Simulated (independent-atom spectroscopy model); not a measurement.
Computed as the mass-weighted sum of elemental attenuation coefficients from the Elam tables. Densities come from database cells, mostly DFT-relaxed, and some compounds are hypothetical. Photon energy 8.048 keV.

Problem. Order these materials by μ/ρ (cm²/g), smallest first.
A. BaThBr₆ (4.951 g/cm³)
B. YThFe₁₄B (8.04 g/cm³)
C. ThH₈C₄O₁₂ (2.927 g/cm³)
D. LaThPb₆ (11.22 g/cm³)

Solution. C (144.9), A (182.4), D (245.0), B (281.6).
